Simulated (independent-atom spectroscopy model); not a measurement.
**X-ray reflectivity of NiO / VO₂ / SiO₂**

Simulated: specular X-ray reflectivity by Parratt recursion with Névot-Croce roughness and Henke factors; no beam divergence or background; θ is the grazing angle of incidence, not 2θ. Photon energy 8047.8 eV; layers from the top.

```csv
layer,density (g/cm³),thickness (nm),roughness of its top (nm)
NiO,6.54,8.67,0.42
VO₂,4.36,13,0.98
SiO₂,2.2,substrate,0.29
```

(θ (°), log₁₀ R): (0.100, 0.00), (0.150, -0.01), (0.200, -0.01), (0.250, -0.02), (0.300, -0.08), (0.350, -0.43), (0.400, -0.73), (0.450, -0.93), (0.500, -1.59), (0.550, -2.10), (0.600, -1.99), (0.650, -2.42), (0.700, -2.66), (0.750, -2.27), (0.800, -2.32), (0.850, -2.75), (0.900, -3.02), (0.950, -2.82), (1.000, -2.97), (1.050, -3.62), (1.100, -3.56), (1.150, -3.22), (1.200, -3.36), (1.250, -3.86), (1.300, -3.73), (1.350, -3.50), (1.400, -3.68), (1.450, -4.31), (1.500, -4.18), (1.550, -3.89), (1.600, -4.07), (1.650, -4.70), (1.700, -4.43), (1.750, -4.15), (1.800, -4.33), (1.850, -4.98), (1.900, -4.77), (1.950, -4.45), (2.000, -4.63), (2.050, -5.35), (2.100, -5.09), (2.150, -4.73), (2.200, -4.90), (2.250, -5.64), (2.300, -5.40), (2.350, -5.01), (2.400, -5.15), (2.450, -5.93), (2.500, -5.74), (2.550, -5.29), (2.600, -5.41), (2.650, -6.21), (2.700, -6.07), (2.750, -5.56), (2.800, -5.66), (2.850, -6.45), (2.900, -6.43), (2.950, -5.83), (3.000, -5.90), (3.050, -6.68)

The reflectivity stays below one half from 0.35° on. Away from its ends the grid shows 13 minima deeper than 0.02 in log₁₀ R, and log₁₀ R is -6.7 at 3.05°.
